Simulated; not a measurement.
GaS:
```cif
data_Ga4S4
_chemical_formula_sum 'Ga4 S4'
_space_group_name_H-M_alt 'P63/mmc'
_space_group_IT_number 194
_space_group_name_Hall '-P 6c 2c'
_cell_length_a 3.59053
_cell_length_b 3.59053
_cell_length_c 15.44702
_cell_angle_alpha 90.000
_cell_angle_beta 90.000
_cell_angle_gamma 120.000
loop_
_atom_site_label
_atom_site_type_symbol
_atom_site_symmetry_multiplicity
_atom_site_Wyckoff_symbol
_atom_site_fract_x
_atom_site_fract_y
_atom_site_fract_z
_atom_site_occupancy
Ga1 Ga 4 f 0.33333 0.66667 0.17077 1
S1 S 4 f 0.66667 0.33333 0.10033 1
```

Relaxed with PBE+D3(BJ).

Task: Decompose the optical modes at the zone centre into irreducible representations, and say which are infrared and Raman allowed.

Result: Point group 6/mmm: Γ_opt = 2A1g + A2u + 2B1g + 2B2u + 2E1g + E1u + 2E2g + 2E2u. Infrared: A2u, E1u. Raman: A1g, E1g, E2g.

Task: Assign frequencies (DFPT, PBE+D3(BJ) in a plane-wave PAW code; without the LO–TO term).

Result: E2g 22, B1g 45, E2u 68, E1g 70, B2u 177, A1g 185, E2u 282, E1g 283, E1u 287, E2g 288, A2u 315, B1g 333, B2u 356, A1g 358 cm⁻¹.

Subscripts of B labels follow the axes of the standard setting.

Space group P6_3/mmc. The cell was relaxed with PBE+D3(BJ) under the symmetry of its start.

Potentials: the later of the program's two PAW sets.
